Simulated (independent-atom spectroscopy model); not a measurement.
**Simulated characterisation of Cs₂Se₅**

Density 4.231 g/cm³ (from a DFT-relaxed cell); formula mass 661 g/mol; mass fractions Cs 40.2 %, Se 59.8 %.

**X-ray optical constants.** With n = 1 − δ + iβ, δ and β are computed by summing Henke factors over the formula unit; they are rough near edges. The attenuation length counts photoabsorption alone, and no critical angle is given where β exceeds 0.3 δ.

```tsv
hν (eV)	δ	β	attenuation length (μm)	critical angle (°)
91.84	-2.883e-03	2.617e-02	0.0410	–
183.3	7.732e-03	6.421e-03	0.0838	–
1253.6	3.306e-04	1.082e-04	0.727	–
6403.8	1.758e-05	2.099e-06	7.34	0.340
7970	1.150e-05	9.523e-07	13.0	0.275
8047.8	1.128e-05	9.191e-07	13.3	0.272
9140	8.735e-06	5.759e-07	18.7	0.239
12398.4	4.548e-06	1.850e-07	43.0	0.173
22400	1.484e-06	5.464e-08	80.6	0.0987
```

The total electron density is 1.08 per Å³.

**Electron mean free paths.** Computed with TPP-2M (inelastic) and free-atom Dirac partial waves (elastic, transport); the effective attenuation length for overlayers is L = λ(1 − 0.738 ω) with albedo ω = λ/(λ + λ_tr). The TPP-2M gap parameter is set to 0, which shortens the paths if the solid is an insulator. Both formulas are extrapolated above 2 keV.

TPP-2M valence count per formula unit: 32; free-electron plasmon energy 13.0 eV.

| energy (eV) | inelastic λ (nm) | elastic (nm) | transport (nm) | albedo | attenuation length (nm) |
| --- | --- | --- | --- | --- | --- |
| 100 | 0.570 | 0.590 | 2.01 | 0.221 | 0.477 |
| 447 | 1.38 | 1.04 | 3.63 | 0.276 | 1.10 |
| 500 | 1.50 | 1.10 | 3.96 | 0.274 | 1.19 |
| 1000 | 2.51 | 1.57 | 8.25 | 0.233 | 2.08 |
| 1400 | 3.26 | 1.88 | 12.5 | 0.207 | 2.76 |
| 1700 | 3.81 | 2.09 | 16.0 | 0.192 | 3.27 |
| 2000 | 4.34 | 2.29 | 19.8 | 0.179 | 3.76 |
| 8000 | 13.7 | 5.36 | 148 | 0.084 | 12.8 |

**Photoelectron survey.** Peak areas are calculated for a homogeneous solid (computed cross sections, dipole angular factors, TPP-2M paths, tabulated binding energies of the elements, no chemical shifts). The TPP-2M gap parameter is set to 0, which shortens the paths if the solid is an insulator. Listed are full shells bound by more than 14 eV, with kinetic energy above 150 eV and area above 1 % of the strongest (a doublet is listed only if both partners pass the cuts on binding and kinetic energy, and then whole if its stronger partner passes 1 %); Auger lines and the 2s levels of N, O and F are left out, and shallow levels are bands in real solids.

Conditions: photon energy 1486.7 eV, 90° between source and analyser.

```tsv
binding energy (eV)	assignment	relative intensity
22.7	Cs 5s	1.5
54.6	Se 3d5/2	23.0
55.5	Se 3d3/2	15.9
77.5	Cs 4d5/2	22.0
79.8	Cs 4d3/2	15.3
160.7	Se 3p3/2	53.1
161.3	Cs 4p3/2	18.5
166.5	Se 3p1/2	27.3
172.4	Cs 4p1/2	9.0
229.6	Se 3s	26.2
232.3	Cs 4s	7.8
726.6	Cs 3d5/2	100.0
740.5	Cs 3d3/2	68.0
1003.0	Cs 3p3/2	37.5
1071.0	Cs 3p1/2	15.6
1211.0	Cs 3s	9.2
```

**X-ray fluorescence.** Simulated primary fluorescence of a thick homogeneous sample (Sherman equation, xraylib cascade cross sections); no secondary enhancement or detector response. Only a fixed set of main lines is modelled (Kα, Kβ; from Sc Lℓ, Lη, Lα, Lβ1-4,6,15, Lγ1-3; from Gd Mα and Mβ, which are rough), and Siegbahn partners within 80 eV are merged at their weighted mean. Lines under 1 keV or 0.3 % are left out.

Conditions: 17.479 keV photons, incidence 45°, take-off 45° from the surface.

```
energy (keV)  assignment  relative intensity  depth (μm)
       4.285    Cs Lα1,2                0.78         3.7
       4.620      Cs Lβ1                0.54         4.3
       4.690    Cs Lβ3,4                0.34         4.5
      11.208    Se Kα1,2               100.0          13
      12.494    Se Kβ1,3                17.5          15
      12.652      Se Kβ2                0.97          15
```

The depth is the 1/e sampling depth of each line in this geometry.
